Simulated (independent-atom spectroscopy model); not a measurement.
## Angle-resolved photoemission from 0.46 nm Fe on Si

Model calculation of the angle-resolved photoelectron peak ratio of a uniform film on a substrate, with effective attenuation lengths from TPP-2M inelastic mean free paths (nominal band gaps) corrected for elastic scattering by the single-scattering albedo, Dirac-Hartree-Slater cross sections, magic-angle geometry in the dipole approximation. Angles are from the surface normal. Film Fe (6.98 g/cm³) on Si (2.33 g/cm³), photon energy 9251.7 eV, peaks Fe 1s (film) and Si 1s (substrate).

Attenuation lengths: 2.67 nm for the film peak in the film, 8.04 nm for the substrate peak in the film and 12.1 nm in the substrate.

The ratio is R = R∞·[1 − exp(−d/(L_f cos θ))]/exp(−d/(L_s cos θ)), with L_f and L_s the first two lengths and R∞ = 3.153 the ratio of the bulk signals, which holds the third.

```tsv
emission angle (°)	film/substrate ratio
0	0.529
10	0.537
20	0.562
30	0.608
40	0.685
45	0.740
50	0.811
55	0.905
```
